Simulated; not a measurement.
Input file for the program:

Input:
```yaml
crystal:
  lattice:
    - [3.3255281611, 4.3164085892, 0.0]
    - [-3.3255281611, 4.3164085892, 0.0]
    - [-1.0453749417, 0.0, 4.5936575159]
  atoms:
    - { symbol: In, position: [0.6922602461, 0.6922602461, 0.0] }
    - { symbol: In, position: [0.3077397539, 0.3077397539, 0.0] }
    - { symbol: Si, position: [0.220062903, 0.779937097, 0.4101509575] }
    - { symbol: Si, position: [0.779937097, 0.220062903, 0.5898490425] }
    - { symbol: O, position: [0.6093919092, 0.0790486617, 0.7814359898] }
    - { symbol: O, position: [0.3906080908, 0.9209513383, 0.2185640102] }
    - { symbol: O, position: [0.0790486617, 0.6093919092, 0.2185640102] }
    - { symbol: O, position: [0.9209513383, 0.3906080908, 0.7814359898] }
    - { symbol: O, position: [0.0, 0.0, 0.5] }
    - { symbol: O, position: [0.6103574307, 0.3896425693, 0.2828819845] }
    - { symbol: O, position: [0.3896425693, 0.6103574307, 0.7171180155] }
kpoints:
  mp_grid: { grid: [6, 6, 6] }
  band_path:
    path:
      - [[0.0, 0.0, 0.0], [0.5, 0.5, 0.0], [0.5, 0.5, 0.5], [0.0, 0.0, 0.5], [0.0, 0.0, 0.0]]  # Γ-Y-M-A-Γ
      - [[0.0, 0.5, 0.5], [0.0, 0.0, 0.0], [0.0, 0.5, 0.0]]  # L_2-Γ-V_2
      - [VBM, CBM]
    npoints: 18
hamiltonian:
  xc: r2scan
  pseudopotentials: { kind: paw }
scf:
  n_extra_bands: 22
  convergence: { dr2_threshold: 0.0000000001 }
  occupations: { method: fixed }
checkpoint: { write: static.run }
output:
  forces: true
  stress: true
  eigenvalues: true
  cutoff_correction: 700 eV
  dos:
    e_range: [-15.0, 12.0]
    de: 0.05
    nscf_kmesh: { grid: [8, 8, 9] }
    projected: { site_lists: { cell: [In, O, Si] } }
```

Output (shortened):

```
Pseudopotential: In, paw, valence charge 13
Pseudopotential: Si, paw, valence charge 4
Pseudopotential: O, paw, valence charge 6
Functional definition: r2SCAN
Crystal: 11 atoms, lattice volume = 131.878 Å³
Basis set: ecut = 500 eV, 3341 PW (Γ), exchange–correlation on 160×160×144 points (64 copies of the dense FFT grid, shifted against one another)
Bands: 60, of which v1, the nominal top of the filled ones, is band 38 counted from 1 (37 counted from 0)
Symmetry: 4 space group operations
Space group: C2/m (ITA 12), of the structure as read, at distance tolerance 5.1e-5 Å
k-points: 68 of 216
SCF iter   1: F=—  HF=-16491.022118 eV  |F-HF|=—  |Δ(HF+E_count)|=         —  Δρ=1.02e-2  dr2=1.10e-1  dr2_τ=7.08e-1  ethr=1.77e-3  ⟨swp⟩=4.8  Hψ=15091  notcnv=0  defer=1357
preconditioner: auto → Resta (q_TF=auto, 2.489 Å⁻¹)
SCF iter   2: F=—  HF=-16491.272560 eV  |F-HF|=—  |Δ(HF+E_count)|=   2.50e-1  Δρ=5.77e-3  dr2=2.43e-2  dr2_τ=2.28e-3  ethr=1.45e-4  ⟨swp⟩=2.0  Hψ=7417  notcnv=0  defer=1358
SCF iter   3: F=—  HF=-16491.270667 eV  |F-HF|=—  |Δ(HF+E_count)|=   1.89e-3  Δρ=1.08e-3  dr2=1.24e-3  dr2_τ=2.12e-4  ethr=3.20e-5  ⟨swp⟩=2.0  Hψ=4540  notcnv=0  defer=1360
SCF iter   4: F=—  HF=-16491.270617 eV  |F-HF|=—  |Δ(HF+E_count)|=   4.99e-5  Δρ=3.44e-4  dr2=1.01e-4  dr2_τ=1.97e-5  ethr=1.64e-6  ⟨swp⟩=2.1  Hψ=5476  notcnv=0  defer=1360
SCF iter   5: F=—  HF=-16491.270609 eV  |F-HF|=—  |Δ(HF+E_count)|=   8.15e-6  Δρ=1.00e-4  dr2=9.75e-6  dr2_τ=1.61e-6  ethr=1.33e-7  ⟨swp⟩=2.0  Hψ=5558  notcnv=0  defer=1145
SCF iter   6: F=—  HF=-16491.270605 eV  |F-HF|=—  |Δ(HF+E_count)|=   3.69e-6  Δρ=2.99e-5  dr2=1.04e-6  dr2_τ=1.20e-7  ethr=1.28e-8  ⟨swp⟩=2.0  Hψ=4930  notcnv=0  defer=1104
SCF iter   7: F=—  HF=-16491.270606 eV  |F-HF|=—  |Δ(HF+E_count)|=   1.43e-6  Δρ=8.88e-6  dr2=8.63e-8  dr2_τ=1.11e-8  ethr=1.37e-9  ⟨swp⟩=2.1  Hψ=5445  notcnv=0  defer=1104
SCF iter   8: F=—  HF=-16491.270606 eV  |F-HF|=—  |Δ(HF+E_count)|=   1.82e-8  Δρ=3.42e-6  dr2=1.51e-8  dr2_τ=1.39e-9  ethr=1.14e-10  ⟨swp⟩=2.0  Hψ=5559  notcnv=0  defer=1104
SCF iter  10: F=-16491.270606 eV  HF=-16491.270606 eV  |F-HF|=2.91e-11  |Δ(HF+E_count)|=  4.58e-10  Δρ=3.24e-7  dr2=9.69e-11  dr2_τ=1.20e-11  ethr=1.00e-12  ⟨swp⟩=15.0  Hψ=26958  notcnv=0
SCF 1 converged in 10 iterations: F = -16491.270606 eV  dr2 = 9.69e-11
NSCF: frozen V_eff on 68 k-points
NSCF: frozen V_eff on 68 k-points
NSCF: frozen V_eff on 68 k-points
NSCF: frozen V_eff on 68 k-points
NSCF: frozen V_eff on 68 k-points
NSCF: frozen V_eff on 29 k-points
NSCF: frozen V_eff on 14 k-points
NSCF: frozen V_eff on 17 k-points
NSCF: frozen V_eff on 12 k-points
NSCF: frozen V_eff on 8 k-points
NSCF: frozen V_eff on 5 k-points
NSCF: frozen V_eff on 129 k-points
NSCF: frozen V_eff on 165 k-points
SCF converged after 10 iterations
Free energy (F): -16491.270606 eV
Harris-Foulkes:  -16491.270606 eV  (|F-HF|=2.91e-11)
Internal energy: -16491.270606 eV  (E = F + TS)
E sigma→0 (E₀):  -16491.270606 eV
Estimated correction to a cutoff of 700 eV: -0.033370 eV
Fermi energy:    5.953776 eV
--- Per-component energies (eV) ---
  E_band       = -169.125014
  E_kinetic    = 1832.274004
  E_local      = -5104.072431  (includes V_loc(G=0)·N_el)
  E_nonlocal   = 1124.920380
  E_hartree    = 1942.311091
  E_xc         = -1018.694379
  E_vxc        = -1054.124356  (∫ρ·V_xc dr)
  E_paw        = -10548.784539  (= ΣΔE_a)
  E_vpaw       = -919.561500  (= ΣTr[D̂ρ^β])
  E_aug_tail   = 0.007296  (compensation charges beyond the density's cutoff)
  E_vtau       = 66.809897  (kinetic-family band-sum trace: ∫τ·v_τ [+ j·A + Jᵃ·Aᵃ] dr)
  E_ewald      = -4720.786668
  E_core_change = 1.554639  (= ΣΔE_core)
  E_smearing   =  0.000000  (= −TS)
  E_closure    =  0.000000  (closes the sum)
  Σ components = -16491.270606   (vs F -16491.270606, Δ=0.00e0)
  [band-id]    e_kinetic+e_local+e_nonlocal+2·e_hartree+e_vxc+e_vpaw+e_augmentation_tail+e_vtau = -169.124528   (vs E_band -169.125014, Δ=4.85e-4)
--- Forces (eV/Å), atoms counted from 1 ---
  atom   1  In     0.00000000    -0.00085085     0.00000000
  atom   2  In     0.00000000     0.00085085     0.00000000
  atom   3  Si     0.00390999     0.00000000    -0.00848398
  atom   4  Si    -0.00390999     0.00000000     0.00848398
  atom   5  O     -0.00113572     0.00556357    -0.00495178
  atom   6  O      0.00113572    -0.00556357     0.00495178
  atom   7  O      0.00113572     0.00556357     0.00495178
  atom   8  O     -0.00113572    -0.00556357    -0.00495178
  atom   9  O      0.00000000     0.00000000     0.00000000
  atom  10  O     -0.00000370     0.00000000    -0.00246538
  atom  11  O      0.00000370     0.00000000     0.00246538
  max |Σ_I F_I| component: 3.47e-18 eV/Å
--- Stress (GPa, compression-positive) ---
       -0.004052       0.000000      -0.002203
        0.000000      -0.012542       0.000000
       -0.002207       0.000000      -0.016267
  P = ⅓ Tr σ = -0.0110 GPa (-0.110 kbar)
--- Band table (eV; the first three rows and the last of 68) ---
  k-point 0: bands = ["-14.0414", "-12.7218", "-12.5451", "-12.1403", "-12.0190", "-11.9543", "-11.9116", "-6.6154", "-6.4811", "-6.4751", "-6.4668", "-6.4339", "-6.4233", "-6.3829", "-6.3320", "-6.2986", "-6.1620", "-1.4440", "-0.8942", "0.6346", "1.4935", …
  k-point 1: bands = ["-13.9874", "-12.7311", "-12.5328", "-12.1267", "-12.0741", "-11.9896", "-11.9270", "-6.6108", "-6.5135", "-6.4749", "-6.4728", "-6.4279", "-6.4237", "-6.3787", "-6.3302", "-6.2273", "-6.1560", "-1.5227", "-0.6460", "0.7027", "1.1159", …
  k-point 2: bands = ["-13.8619", "-12.7768", "-12.4861", "-12.2208", "-12.0902", "-12.0349", "-11.9673", "-6.6267", "-6.5249", "-6.4687", "-6.4645", "-6.4370", "-6.4192", "-6.3740", "-6.3271", "-6.1433", "-6.1179", "-1.6592", "-0.0344", "0.7360", "0.8118", …
  k-point 67: bands = ["-13.7793", "-12.8598", "-12.4221", "-12.1946", "-12.1893", "-11.9982", "-11.9489", "-6.5912", "-6.5785", "-6.5624", "-6.5491", "-6.4633", "-6.3782", "-6.3292", "-6.2793", "-6.2651", "-6.2227", "-1.5170", "-0.1682", "0.3145", "0.4446", …
```

Cost: roughly 9 core-minutes on shared cores.

The first step of the workflow began from a Materials Project structure, measured or hypothetical; the Crystallography Open Database files this formula in space group No. 12, but the cells were not matched. Its standing as an ambient phase is unchecked. Symmetry was held in the r²SCAN relaxation; whether a distortion lowers the energy is not shown. Scalar-relativistic: spin–orbit coupling is off unless named, which matters more the heavier the elements.

Potentials: the later of the program's two PAW sets.

The program is a plane-wave DFT code.
